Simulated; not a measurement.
Method: LDA, scalar-relativistic; no spin polarisation; PAW, 600 eV, Γ-centred 10×10×8 mesh, 0.05 eV Gaussian smearing. The datasets are the program's generated set soft_2.

A crystal of composition XRuSi, relaxed at this level of theory, gives this pattern between 10° and 80°.

Cu Kα1 powder pattern (kinematic, no thermal factors).
2θ (°) (relative intensity): 19.54 (4), 25.03 (29), 31.95 (100), 39.68 (13), 44.09 (30), 47.49 (11), 48.65 (3), 51.37 (5), 55.48 (21), 60.80 (23), 66.80 (4), 67.18 (12), 69.97 (4), 73.45 (19)

Question: Which lattice and cell does the pattern come from?

Answer: Hexagonal, space group P-6m2 (No. 187), a = 4.104 Å, b = 4.104 Å, c = 4.540 Å, α = 90.00°, β = 90.00°, γ = 120.00°. The line positions fix the lattice at most, not the space group, and lines under 1 % of the strongest aren't listed; this is the group of the computed cell.

A compound XRuSi has these computed properties.

```yaml
Band_gap: zero (metallic)
Density_of_states_at_the_Fermi_level: 1.2 states/(eV·atom)
f_electrons_orthogonalised_atomic_orbitals: X 0.52
Formation_energy_from_the_elements_0_K_uncorrected: -0.51 eV/atom
Bulk_modulus_Birch–Murnaghan: 107 GPa
Pressure_derivative_B0′: 4.1
```

Sites: X on 1a, Ru on 1f, Si on 1d.

Question: Which element is X?
A. Ra
B. Ac
C. Fr
D. Pa

Answer: B. X is Ac, so the compound is AcRuSi.

The cell came from substitution into a structure type; whether the compound takes it is for experiment to say.

Scalar-relativistic only: spin–orbit splittings of the heavy atoms' levels are missing. The cell is a metal with an odd number of electrons, and spin polarisation wasn't tried.

Wall time of the runs with 3 atoms in the input, where recorded: LDA fixed-volume relaxation (4 runs), 44 to 52 s each; LDA single point, 59 s. They ran on 4 threads of Arm Neoverse N1. Launch command: `dft run input.yaml --threads 4 --pin off --max-ram 4096MiB --backend cpu --events-out ev --progress --plain --runs-dir out`. This isn't a like-for-like benchmark. The hosts were shared, so the times are rough. The program was a development build.
